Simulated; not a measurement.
ZnGeN2:
```cif
data_Ge4N8Zn4
_chemical_formula_sum 'N8 Zn4 Ge4'
_space_group_name_H-M_alt 'Pna21'
_space_group_IT_number 33
_space_group_name_Hall 'P 2c -2n'
_cell_length_a 5.44584
_cell_length_b 6.40917
_cell_length_c 5.18724
_cell_angle_alpha 90.000
_cell_angle_beta 90.000
_cell_angle_gamma 90.000
loop_
_atom_site_label
_atom_site_type_symbol
_atom_site_symmetry_multiplicity
_atom_site_Wyckoff_symbol
_atom_site_fract_x
_atom_site_fract_y
_atom_site_fract_z
_atom_site_occupancy
N1 N 4 a 0.06726 0.11139 0.35985 1
Zn1 Zn 4 a 0.41598 0.12466 0.49964 1
Ge1 Ge 4 a 0.07724 0.12545 0.99994 1
N2 N 4 a 0.09670 0.63894 0.39056 1
```

Relaxed with PBEsol. The unnamed program at the PBEsol level (PAW) gives a gap of 1.81 eV.

What gap does HSE06 give on the same cell (PAW)?

3.22 eV, 1.41 eV more. The hybrid was solved on a coarser mesh and at special points; the gap given is the minimum over both.

| k | v1 PBEsol | c1 PBEsol | v1 HSE06 | c1 HSE06 |
|---|---|---|---|---|
| Γ | 0.00 | 1.81 | 0.00 | 3.22 |
| X | -0.29 | 4.08 | [?] | [?] |
| Z | -0.38 | 3.96 | [?] | [?] |
| U | -0.78 | 4.20 | [?] | [?] |
| Y | -0.41 | 3.84 | -0.46 | 5.33 |
| S | -0.74 | 4.73 | -0.83 | 6.36 |
| T | -0.54 | 4.80 | -0.63 | 6.42 |
| R | -0.86 | 4.80 | [?] | [?] |

Top valence (v1) and lowest conduction level (c1) in eV from each method's valence maximum (which need not be a listed point): supply the withheld HSE06 values.


- X, v1 HSE06: -0.34
- X, c1 HSE06: 5.59
- R, v1 HSE06: -0.95
- R, c1 HSE06: 6.31
- Z, v1 HSE06: -0.43
- Z, c1 HSE06: 5.51
- U, v1 HSE06: -0.88
- U, c1 HSE06: 5.66

Cost on shared cores: the PBEsol run (SCF on a 5×5×6 mesh, then bands and DOS) around 10 core-minutes (rough), the HSE06 run (SCF on 3×3×3, then a few points) about 13 core-minutes (a rough figure); the tasks are unlike.

Space group Pna2_1. The cell was relaxed with PBEsol under the symmetry of its start. Spin–orbit coupling is left out wherever it is not named.

Potentials: the later of the program's two PAW sets.
